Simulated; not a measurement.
AcBi (zincblende structure): what the numbers say

The computed numbers are results of PBEsol, scalar-relativistic (no spin polarisation) in a plane-wave PAW code at 600 eV, 8×8×8 k-mesh, Gaussian smearing of 0.05 eV; PAW files: the program's generated set soft_2.

This is a trial structure made by placing the elements on a prototype's sites, so it needn't be the stable form.

The relaxed structure (symmetry read at 0.01 Å). The structure is cubic, space group F-43m (No. 216). Conventional cell: a = 7.546 Å, b = 7.546 Å, c = 7.546 Å, α = 90.00°, β = 90.00°, γ = 90.00°. Around Ac (site symmetry -43m) lie 4 Bi at 3.27 Å. Bi (site symmetry -43m) has 4 Ac at 3.27 Å as nearest neighbours. (Shells end 15 % past the nearest neighbour.)

Results at this level of theory:

```
Volume                                                : 53.71 Å³/atom
Band gap                                              : 0.82 eV
Smallest direct gap                                   : 1.19 eV
f electrons (orthogonalised atomic orbitals)          : Ac 0.29
Formation energy from the elements (0 K, uncorrected) : -0.44 eV/atom
Bulk modulus (Birch–Murnaghan)                        : 30 GPa
Pressure derivative B0′                               : 4.2
Shear modulus (Hill)                                  : 0.5 GPa
Young's modulus                                       : 1.5 GPa
Poisson's ratio                                       : 0.49
Elastically stable                                    : barely (least eigenvalue 0.0 GPa), so the shear moduli are uncertain
```

Formal charges Ac³⁺, Bi³⁻ balance and leave closed shells on every ion, so a band insulator is expected, and the gap is 0.82 eV.

Q: What kind of gap is it?

A: It is indirect: 0.82 eV, against 1.19 eV for the smallest direct gap. Within 0.6 eV of the edges the projected states are 66 % Bi 6p at the top of the valence band and 84 % Ac 6d at the bottom of the conduction band. Spin–orbit coupling, left out here, shifts 6p levels by as much as this gap and could close it. The valence edge mixes anion p with metal states, so the bond is partly covalent and the gap isn't a plain transfer from Bi to Ac.

Q: How stiff is it, in energy terms?

A: B0·V0 = 29.7 GPa × 53.70 Å³ = 9.96 eV/atom sets the scale: near the minimum ΔE ≈ ½ B0 V0 x², with x = V/V0 − 1, and a pressure of 0.30 GPa squeezes the volume by about 1 %. At the ends of the curve: x = −4.0 % predicts 7.9 meV/atom and the run gives 8.5; x = +4.0 % predicts 8.0 meV/atom and the run gives 7.5. Compression costs more and expansion less than the parabola says, since the crystal stiffens as it shrinks; B0′ measures that.

Semilocal functionals underestimate band gaps, commonly by a third or more. Scalar-relativistic only: spin–orbit splittings of the heavy atoms' levels are missing.

Wall times with 2 atoms in the input, where recorded: PBEsol single point (5 runs), 3.9 to 16 s each; PBEsol elastic-constant run, 84 s. They ran on 4 threads (processor not recorded). This isn't a like-for-like benchmark. The program was a development build.
